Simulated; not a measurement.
**K4ZrO4 — quadrupolar parameters**

The cell is a computed structure from the Materials Project (it need not be an observed phase).

Space group P-1 (No. 2); a = 6.5537, b = 6.5606, c = 9.7762 Å, α = 72.07°, β = 80.16°, γ = 67.13°.

```
site  Wyckoff  site symmetry       x       y       z
  K1       2i              1  0.7756  0.0419  0.3856
  K3       2i              1  0.7401  0.5883  0.1718
  K5       2i              1  0.2413  0.7608  0.0246
  K7       2i              1  0.2735  0.5140  0.4407
  Zr       2i              1  0.2800  0.1536  0.2444
 O11       2i              1  0.0378  0.2898  0.3773
 O13       2i              1  0.5384  0.1586  0.6458
 O15       2i              1  0.4676  0.3444  0.1934
 O17       2i              1  0.1403  0.1595  0.0788
```

One atom of each set is listed.

Method: Kohn–Sham DFT, PBE, plane waves and PAW, scalar-relativistic, 420 eV cutoff, Γ-centred 4×4×3 k-points, Fermi–Dirac smearing 0.02 eV.

Conventions: |V_zz| ≥ |V_yy| ≥ |V_xx|, η = (V_xx − V_yy)/V_zz, C_Q = eQV_zz/h.

39K: I = 3/2, Q = 60.30 mb; Zr-91: I = 5/2, Q = -176.0 mb; O-17: I = 5/2, Q = -25.58 mb. Nuclear quadrupole moments: year-2017 set (Pyykkö).

```tsv
site	atoms	first shell	V_xx, V_yy, V_zz (10²¹ V/m²)	η	C_Q (MHz)
K1	2	5 O at 2.72–2.94 Å	-0.69, -3.04, 3.73	0.63	5.44
K3	2	5 O at 2.68–3.26 Å; also 4 K at 3.37–3.63 Å	0.24, 1.67, -1.91	0.75	-2.78
K5	2	4 O at 2.64–2.70 Å	0.60, 2.04, -2.64	0.54	-3.85
K7	2	5 O at 2.67–2.86 Å	-1.09, -1.66, 2.75	0.21	4.01
Zr	2	4 O at 1.98–1.99 Å	0.85, 3.93, -4.79	0.64	20.4
O11	2	1 Zr at 1.98 Å; also 5 K at 2.67–2.77 Å	0.15, 1.03, -1.18	0.74	0.727
O13	2	1 Zr at 1.99 Å; also 5 K at 2.73–2.94 Å	0.81, 1.01, -1.82	0.11	1.12
O15	2	1 Zr at 1.98 Å; also 5 K at 2.67–2.86 Å	0.43, 1.01, -1.45	0.40	0.895
O17	2	1 Zr at 1.98 Å; also 4 K at 2.64–3.26 Å	0.62, 1.48, -2.10	0.41	1.30
```

At O11 and O17 V_zz points along its bond to Zr (within 7°) in each case.

Without spin–orbit coupling (the program notes it for Zr) the gradients can shift by some per cent, and by up to a factor of two, as the program warns.

Hardware: 1 thread of Intel Xeon 6975P-C (Granite Rapids) (x86_64; 32 cores open to the job, memory cap 2.5 GiB, no GPU), a shared host with a load of 0.4 a core. Wall time 43 s, CPU time 43 s, peak memory 1 GiB.
